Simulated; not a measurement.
Given:

TaSiO:
```xyz
6
Lattice="3.2468 0.0000 0.0000 0.0000 3.2468 0.0000 0.0000 0.0000 6.9111" Properties=species:S:1:pos:R:3 pbc="T T T"
Ta     0.0000     1.6234     4.8663
Ta     1.6234     0.0000     2.0447
Si     0.0000     0.0000     0.0000
Si     1.6234     1.6234     0.0000
O      1.6234     0.0000     4.1676
O      0.0000     1.6234     2.7435
```

This is the PBEsol-relaxed structure.

Q: All from DFT-PBEsol with PAW potentials, unless another level is named. Estimate the electronic character.

A: metallic (no gap).

Q: Predict the density of states at the Fermi level.

A: 0.78 states/eV per atom (mean over ±0.08 eV).

Q: Give the formation energy from the elements (no fitted shifts).

A: -1.04 eV/atom.

Q: And the gap with spin–orbit coupling?

A: none (metallic).

Space group P4/nmm. The start of the workflow was typed in or built on a structure type; neither database checked (COD, Materials Project) lists it. Whether it is the stable phase at ambient conditions was not checked. Symmetry was held in the PBEsol relaxation; its stability against distortions is not shown here. The run is not spin-polarised. The references are the lowest solids computed at this level, not always the standard phases (solids in place of the gases). Spin–orbit coupling is left out wherever it is not named.

Potentials: the earlier of the program's two PAW sets. The files were generated under PBE; for other functionals the program regenerates the frozen cores, and for LDA and PBEsol the local potential too.
